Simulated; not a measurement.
AlB2 (space group P6/mmm)

```
CELL_PARAMETERS angstrom
      2.99796     0.00000     0.00000
     -1.49898     2.59631     0.00000
      0.00000     0.00000     3.26396
ATOMIC_POSITIONS crystal
  Al 0.00000 0.00000 0.00000
  B  0.66667 0.33333 0.50000
  B  0.33333 0.66667 0.50000
```

Equation-of-state scan: isotropic scaling of the cell above, V₀ being its volume. Symmetry pins the atoms to their sites.

Level of theory: PBEsol (plane waves to 420 eV, PAW, scalar-relativistic). k mesh 18×18×14 (Γ-centred), Fermi-Dirac smearing 0.05 eV. Stress and pressure are positive under compression. AlB2 was relaxed with its symmetry unable to fall.

At one point of the scan the stress tensor (GPa) is:

```
   -9.1      0.0      0.0
    0.0     -9.1      0.0
    0.0      0.0     -5.5
```

Which point is it?
A) V/V₀ = 1.015
B) V/V₀ = 1.045
C) V/V₀ = 1.030
D) V/V₀ = 1.060

B, V/V₀ = 1.045

(Under strain, the slope of the energy per volume gives the stress and its curvature an elastic modulus.)
